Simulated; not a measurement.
SiGeC₂:
```yaml
crystal:
  lattice:
    - [3.15602, 0.00000, 0.00000]
    - [0.00000, 3.15602, 0.00000]
    - [0.00000, 0.00000, 4.45312]
  atoms:
    - { symbol: Si, position: [0.00000, 0.00000, 0.00000] }
    - { symbol: C, position: [0.50000, 0.00000, 0.23635] }
    - { symbol: Ge, position: [0.50000, 0.50000, 0.50000] }
    - { symbol: C, position: [0.00000, 0.50000, 0.76365] }
```

Relaxed with PBEsol. Special points in fractions of this cell's reciprocal vectors: Γ (0.000, 0.000, 0.000); X (0.000, 0.500, 0.000); M (0.500, 0.500, 0.000); Z (0.000, 0.000, 0.500); R (0.000, 0.500, 0.500); A (0.500, 0.500, 0.500).

List the band energies nearest the valence-band maximum at these points for plane-wave PAW PBEsol.

In eV from the valence-band maximum; about four levels below and three above (degenerate sets whole), none deeper than 8.9 eV; points with the same levels are listed once.

```
k                        below           above
-  ---------------------------  --------------
Γ  -3.51 -3.51 -0.34 0.00 0.00  1.75 3.58 4.75
X      -4.68 -4.48 -1.68 -1.17  4.65 5.59 7.42
M      -3.57 -3.44 -3.44 -3.31  1.38 1.38 2.92
Z      -2.40 -2.40 -1.87 -1.87  3.19 3.96 5.46
R      -1.60 -1.35 -1.15 -0.97  3.88 4.69 6.55
A      -5.20 -4.90 -4.90 -4.87  5.24 5.24 7.51
```

Space group P-4m2. The start of the workflow was typed in or built on a structure type; neither database checked (COD, Materials Project) lists it. Its standing as an ambient phase is unchecked. Symmetry was held in the PBEsol relaxation; of distortions, only those at the zone centre were tested. Scalar-relativistic: spin–orbit coupling is off unless named, which matters more the heavier the elements.

Potentials: the earlier of the program's two PAW sets. The files were generated under PBE; for other functionals the program regenerates the frozen cores, and for LDA and PBEsol the local potential too.
